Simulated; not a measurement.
# Is this CaP5 stable against decomposition?

Method: DFT PBE, scalar-relativistic, plane waves, PAW. All cells share a 420 eV cutoff and Γ-centred k meshes spaced at most about 0.3 Å⁻¹ (about 0.25 or finer for metals, 2π included). No spin polarisation.

The zero of energy is the elements' standard structures at the same level; no fitted shifts are applied. The references include black phosphorus.

All energies are static (0 K, no zero-point motion). In CaP5 P6/mmm an odd number of electrons in the primitive cell allows no gap without spin; a larger cell or a magnetic state could open one. The reference form of P is held partly by dispersion forces, which this level lacks.

The competitors are the elements and 3 reference phases of this chemical system (from databases or known types: Ca5P8, CaP, CaP3), relaxed at the same level; other known phases may be missing.

The candidate was reached from: YFe5 type (P6/mmm).

```
CELL_PARAMETERS angstrom
6.13285 0.00000 0.00000
-3.06643 5.31121 0.00000
0.00000 0.00000 3.33839
ATOMIC_POSITIONS crystal
Ca 0.00000 0.00000 0.00000
P 0.50000 0.00000 0.50000
P 0.50000 0.50000 0.50000
P 0.00000 0.50000 0.50000
P 0.33333 0.66667 0.00000
P 0.66667 0.33333 0.00000
```

Problem. Is it stable, and against what?

Solution. Not stable. Its formation energy is 0.070 eV/atom. The lowest competing mixture at this composition is this:

| phase | space group | source | share of atoms | ΔE_f (eV/atom) |
| --- | --- | --- | --- | --- |
| P | - | element | 0.3333 | -0.0005 |
| CaP3 | P-1 (No. 2) | Materials Project | 0.6667 | -0.659 |

The lowest database cell of P (-0.0005) lies slightly below the reference, hence the non-zero entry.

The mixture lies at -0.440 eV/atom, and the candidate lies 0.51 eV/atom above it. The candidate matches no cell in the subsets of the Crystallography Open Database and the Materials Project at hand. The margin is far too high for a likely synthesis. It holds P–P bonds in all directions (shortest 2.43 Å).
